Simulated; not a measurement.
Relaxed-ion elastic tensor of OsN3 (ReO3 type, Pm-3m) in GPa (Voigt order), the unnamed program at the PBEsol level (PAW); density 7.09 g/cm³, 13.59 Å³ per atom.

```
      1     2     3     4     5     6
-  ----  ----  ----  ----  ----  ----
1   598  57.7  57.7   0.0   0.0   0.0
2  57.7   598  57.7   0.0   0.0   0.0
3  57.7  57.7   598   0.0   0.0   0.0
4   0.0   0.0   0.0  25.2   0.0   0.0
5   0.0   0.0   0.0   0.0  25.2   0.0
6   0.0   0.0   0.0   0.0   0.0  25.2
```

### Question
Is the crystal mechanically stable?

### Answer
Yes: the smallest eigenvalue of C is 25.2 GPa.

### Question
Work out the Voigt and Reuss bounds. Is their mean of use?

### Answer
K_V = 238, K_R = 238; G_V = 123, G_R = 39.5 GPa. The bounds lie so far apart that a Hill average or a Debye temperature from it would say little.

The start of the workflow was typed in or built on a structure type; neither database checked (COD, Materials Project) lists it. Whether it is the stable phase at ambient conditions was not checked. The cell was relaxed with PBEsol under the symmetry of its start; its stability against distortions is not shown here. The workflow began spin-polarised and lost its moments. The cell computed holds one magnetic atom, so no antiferromagnetic order was within reach. Its formation energy is positive at this level, so the cell may be metastable or incomplete. As this level gives no gap, shear constants depend on the k-mesh and smearing (Fermi–Dirac, 0.1 eV here). Spin–orbit coupling is left out wherever it is not named.

Potentials: the earlier of the program's two PAW sets. The files were generated under PBE; for other functionals the program regenerates the frozen cores, and for LDA and PBEsol the local potential too.
